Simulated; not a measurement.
GaNi$_{3}$C (anti-perovskite, Pm-3m) at seven volumes, the unnamed program at the PBEsol level (PAW), scaled uniformly. One row is withheld.

```csv
V (Å³/atom),P (GPa)
9.471,?
9.783,15.82
10.096,7.25
10.408,0.00
10.720,-6.13
11.032,-11.31
11.345,-15.68
```

Problem. Fit the shown pressures and predict the withheld one.

Solution. Third-order Birch–Murnaghan: P = (3/2)B₀(x^(7/2) − x^(5/2))[1 + (3/4)(B′ − 4)(x − 1)] with x = (V₀/V)^(2/3). Least squares on the six rows gives V₀ = 10.408 Å³/atom, B₀ = 221.7 GPa, B′ = 4.59. At V = 9.471, x = 1.0649 and P = 25.99 GPa. The run itself gave 25.96 GPa.

The cell is a constructed one: a structure type filled with these elements; the Crystallography Open Database copy checked does not list it. Whether it is the stable phase at ambient conditions was not checked. The cell was relaxed with PBEsol under the symmetry of its start; its stability against distortions is not shown here. The workflow began spin-polarised and lost its moments.

Potentials: the earlier of the program's two PAW sets. The files were generated under PBE; for other functionals the program regenerates the frozen cores, and for LDA and PBEsol the local potential too.
